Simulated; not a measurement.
Ga₃Ni₂ (La2O3 or Ni2Al3 type, P-3m1) under volume change, DFT-PBE with PAW potentials, shape and atoms relaxed at each volume.

```csv
V (Å³/atom),E − E(relaxed) (meV/atom),P (GPa)
12.882,53.1,14.66
13.307,(withheld),(withheld)
13.731,5.2,4.04
14.156,0.0,0.00
14.581,4.6,-3.37
15.005,17.3,-6.15
15.430,(withheld),(withheld)
```

Problem. What belongs in the gaps?

Solution. 
- 15.430, E − E(relaxed) (meV/atom): 36.8
- 15.430, P (GPa): -8.43
- 13.307, E − E(relaxed) (meV/atom): 22.1
- 13.307, P (GPa): 8.88

Problem. What does a third-order Birch–Murnaghan fit give for V₀, B₀ and B′?

Solution. V₀ = 14.16 Å³/atom, B₀ = 122 GPa, B′ = 5.1.

The workflow started from a Materials Project entry (that database holds measured and hypothetical structures alike); the Crystallography Open Database files this formula in space group No. 164, but the cells were not matched. Its standing as an ambient phase is unchecked. The PBE relaxation kept the symmetry of its start; of distortions, only those at the zone centre were tested. The run is not spin-polarised. Scalar-relativistic: spin–orbit coupling is off unless named, which matters more the heavier the elements.

Potentials: the later of the program's two PAW sets.
